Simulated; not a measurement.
GaN (zinc blende), relaxed and computed with several functionals (plane waves, PAW).

| functional | a (Å) | gap (eV) | B₀ by P(V) fit (GPa) |
|---|---|---|---|
| LDA | 4.455 | 1.96 | 202 |
| HSE06 | 4.498 | 3.00 | 198 |
| PBE | [?] | [?] | [?] |

**Question.** Complete the blanks.

**Answer.** 
- PBE, a (Å): 4.549
- PBE, gap (eV): 1.54
- PBE, B₀ by P(V) fit (GPa): 171

All cells were relaxed under the symmetry of their starts (and spin orders); stability against distortions was not tested throughout. Scalar-relativistic: spin–orbit coupling is off unless named, which matters more the heavier the elements.

Potentials: the earlier of the program's two PAW sets. The files were generated under PBE; for other functionals the program regenerates the frozen cores, and for LDA and PBEsol the local potential too.

The program is a plane-wave DFT code.
